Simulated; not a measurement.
The relaxed structure here is a generated cell of TiC: the first start was made by a random draw of sites in a space group, and the end was not matched to a known phase here, so it may be hypothetical. Known forms of TiC include space group No. 225.

One stationary structure of TiC. All values below come from PBE (plane waves to 420 eV, PAW, scalar-relativistic).

```xyz
8
Lattice="4.0313 0.0000 0.0000 0.0000 4.0313 0.0000 0.0000 0.0000 7.7442" Properties=species:S:1:pos:R:3 pbc="T T T"
C      2.0156     2.0156     2.5836
C      2.0156     2.0156     1.2885
C      2.0156     2.0156     5.1606
C      2.0156     2.0156     6.4557
Ti     0.0000     0.0000     0.0000
Ti     0.0000     0.0000     3.8721
Ti     0.0000     2.0156     0.0000
Ti     2.0156     0.0000     3.8721
```

### Question
Determine the symmetry and give the standard cell with its independent sites.

### Answer
Space group P4₂/mmc (No. 131); a = 4.031 Å, b = 4.031 Å, c = 7.744 Å, α = 90.00°, β = 90.00°, γ = 90.00°

```csv
atom,site,symmetry,x,y,z
C,4h,2mm.,0.5000,0.5000,0.1664
Ti,2a,mmm.,0.0000,0.0000,0.0000
Ti,2c,mmm.,0.0000,0.5000,0.0000
```

### Question
Give the shortest distances between elements (the closest pairs, up to four, under 3.6 Å).

### Answer
C–C 1.30 Å; Ti–Ti 2.02 Å; C–Ti 2.39 Å.

- Volume per atom: 15.73 Å³
- Band gap: zero (metallic)
- Density of states at the Fermi level: about 0.59 states/eV/atom (0.05 eV Fermi–Dirac broadening, 12×12×6 k-mesh)

The calculation was run without spin polarisation, so it does not test for magnetism. The Ti–Ti contact of 2.02 Å is far shorter than in titanium metal, and the forces at such close contacts were not checked separately.

The run could not lose the symmetry of its start: the end is stationary, and may be a saddle point rather than a minimum.
